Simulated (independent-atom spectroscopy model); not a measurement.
**X-ray reflectivity of BN / Ru / InP**

Calculated: specular X-ray reflectivity by Parratt recursion with Névot-Croce roughness and Henke factors; no beam divergence or background; θ is the grazing angle of incidence, not 2θ. Photon energy 8047.8 eV; layers from the top.

```
layer  density (g/cm³)  thickness (nm)  roughness of its top (nm)
   BN             1.89            46.3                        0.6
   Ru            11.23            4.37                       0.11
  InP             4.81       substrate                       0.67
```

```tsv
θ (°)	log₁₀ R
0.07	0.00
0.09	0.00
0.11	0.00
0.13	0.00
0.15	0.00
0.17	0.00
0.19	-0.01
0.21	-0.06
0.23	-0.03
0.25	-0.05
0.27	-0.09
0.29	-0.08
0.31	-0.16
0.33	-0.31
0.35	-0.29
0.37	-0.33
0.39	-0.47
0.41	-0.57
0.43	-0.53
0.45	-0.58
0.47	-0.73
0.49	-0.82
0.51	-0.79
0.53	-0.83
0.55	-0.97
0.57	-1.10
0.59	-1.08
0.61	-1.09
0.63	-1.22
0.65	-1.38
0.67	-1.40
0.69	-1.38
0.71	-1.48
0.73	-1.67
0.75	-1.76
0.77	-1.72
0.79	-1.78
0.81	-1.96
0.83	-2.15
0.85	-2.14
0.87	-2.13
0.89	-2.27
0.91	-2.53
0.93	-2.66
0.95	-2.59
0.97	-2.62
0.99	-2.85
1.01	-3.17
1.03	-3.19
1.05	-3.05
```

The reflectivity stays below one half from 0.37° on. Away from its ends the grid shows 6 minima deeper than 0.02 in log₁₀ R, and log₁₀ R is -3.1 at 1.05°.
